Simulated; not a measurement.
Input:

MnF2:
```cif
data_F4Mn2
_chemical_formula_sum 'Mn2 F4'
_space_group_name_H-M_alt 'P 1'
_space_group_IT_number 1
_cell_length_a 4.86732
_cell_length_b 4.86732
_cell_length_c 3.29358
_cell_angle_alpha 90.000
_cell_angle_beta 90.000
_cell_angle_gamma 90.000
loop_
_space_group_symop_operation_xyz
  'x, y, z'
loop_
_atom_site_label
_atom_site_type_symbol
_atom_site_fract_x
_atom_site_fract_y
_atom_site_fract_z
_atom_site_occupancy
Mn1 Mn 0.50000 0.50000 0.50000 1
Mn2 Mn 0.00000 0.00000 0.00000 1
F1 F 0.69614 0.30386 0.00000 1
F2 F 0.30386 0.69614 0.00000 1
F3 F 0.19614 0.19614 0.50000 1
F4 F 0.80386 0.80386 0.50000 1
```
The run is spin-polarised.

This is the r²SCAN-relaxed structure.

Question: All from r²SCAN (plane waves, PAW), unless another level is named. Estimate the magnetic order.

Answer: antiferromagnetic.

Question: And the Bader charges?

Answer: Mn +1.64, F -0.82 e.

Space group P4_2/mnm (rutile). The cell was relaxed with r²SCAN under the symmetry of its start, as lowered by the spin order. Magnetic state: antiferromagnetic, chosen from 2 collinear starts compared on coarse meshes (ties went to the first, and starts can fall back to one state), not a proven ground state. Other orbital occupations within this spin state were not tried. No Hubbard U is applied.

Potentials: the later of the program's two PAW sets.
